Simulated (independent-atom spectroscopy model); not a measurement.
Calculated for a thin film: kinematic factor at the mean atomic weight, Rutherford cross section in the laboratory frame with L'Ecuyer screening, area = atoms × cross section. Energy loss, isotope splitting and nuclear resonances are left out, resolution is ideal, and atoms about as light as the ion give no peak. Conditions: 2 MeV ⁴He ions, scattering angle 150°.

Q: Which composition gives this spectrum?

| energy (keV) | relative intensity |
| --- | --- |
| 770 | 4.5 |
| 1798 | 100.0 |
| 1819 | 48.6 |

In this model the signal per atom, relative to the largest, is 0.0141 for the peak at 770, 0.822 for the peak at 1798, 1.00 for the peak at 1819.

A. Ce₈Gd₂O₁₉
B. Ce₉GdO₂₀
C. Ce₄GdO₉
D. Ce₅Gd₂O₁₃

A: D. Assignments: 770 O, 1798 Ce, 1819 Gd. Intensity over signal per atom gives O 4.5/0.0141 ≈ 320, Ce 100.0/0.822 ≈ 120, Gd 48.6/1.00 ≈ 49, in the ratio 13 : 5 : 2.
